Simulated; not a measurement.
Y₂NS₂:
```
CELL_PARAMETERS angstrom
      3.71732     0.00000     0.00000
     -1.85866     3.21929     0.00000
      0.00000     0.00000    38.00000
ATOMIC_POSITIONS crystal
  S  0.33333 0.66667 0.42310
  Y  0.66667 0.33333 0.46342
  N  0.00000 0.00000 0.50000
  Y  0.33333 0.66667 0.53658
  S  0.66667 0.33333 0.57690
```
Free-standing layer in the xy plane with vacuum along z and no interaction between images.

Relaxed with r²SCAN+D4. Special points in fractions of this cell's reciprocal vectors: Γ (0.000, 0.000, 0.000); M (0.500, 0.000, 0.000); K (0.333, 0.333, 0.000).

Task: List the band energies nearest the Fermi level at these points for DFT-r²SCAN+D4 with PAW potentials.

Result: In eV from the Fermi level; about four levels below and three above (degenerate sets whole), none deeper than 8.9 eV; points with the same levels are listed once.

```csv
k,below,above
Γ,-1.73 -1.73 -1.54 -0.28 -0.28,0.08 0.52 0.52
M,-1.00 -0.51 -0.25 -0.12,2.37 4.72 6.08
K,-0.90 -0.90 -0.75 -0.75,4.49 4.49 5.04
```

Space group P-3m1 (M2XT2 MXene (fcc sites)-type). The layer was typed in or built on a layer type; whether it exists free-standing was not checked. The r²SCAN+D4 relaxation kept the symmetry of its start; its stability against distortions is not shown here. The workflow began spin-polarised and lost its moments. Spin–orbit coupling is left out wherever it is not named.

Potentials: the later of the program's two PAW sets.
